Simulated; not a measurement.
A geometry of AlNi3 away from equilibrium: step 8 of the relaxation of a generated cell, AlNi3 built in the AFLOW prototype A3B_hP4_191_bc_a (as in Li3N). These are PBE (plane waves to 420 eV, PAW, scalar-relativistic) values and carry that method's errors. Γ-centred k-mesh 10×10×9 on the run's cell (coarser than for final values), Fermi–Dirac smearing 0.05 eV.

```xyz
4
Lattice="4.0673 0.0000 0.0000 -2.0337 3.5224 0.0000 0.0000 0.0000 4.3410" Properties=species:S:1:pos:R:3:forces:R:3 pbc="T T T" free_energy=-18053.992 pressure_GPa=4.8
Ni     0.0000     0.0000     2.1705    0.0000    0.0000    0.0000
Ni     0.0000     2.3483     0.0000    0.0000    0.0000    0.0000
Ni     2.0337     1.1741     0.0000    0.0000    0.0000    0.0000
Al     0.0000     0.0000     0.0000    0.0000    0.0000    0.0000
```

Positions in Å, forces in eV/Å, free energy of the cell in eV (comparable only within this code, potentials and settings). Largest force: all forces are below 0.005 eV/Å; the geometry lies 0.01 eV/atom above the end of its relaxation.

Spin-polarised start, with parallel moments on Ni.

No spin polarisation in the result: the starting moments vanished. A magnetic state may lie lower.

The run could not lower the symmetry of its start; a shaken copy of this end point relaxes with PBE to Pmma (No. 51), 1.03 eV/atom lower.

The end of the path is a generated cell of AlNi3: the first start was made by placing the elements on the sites of a structure type, and the end was not matched to a known phase here, so it may be hypothetical. Known forms of AlNi3 include space group No. 221.
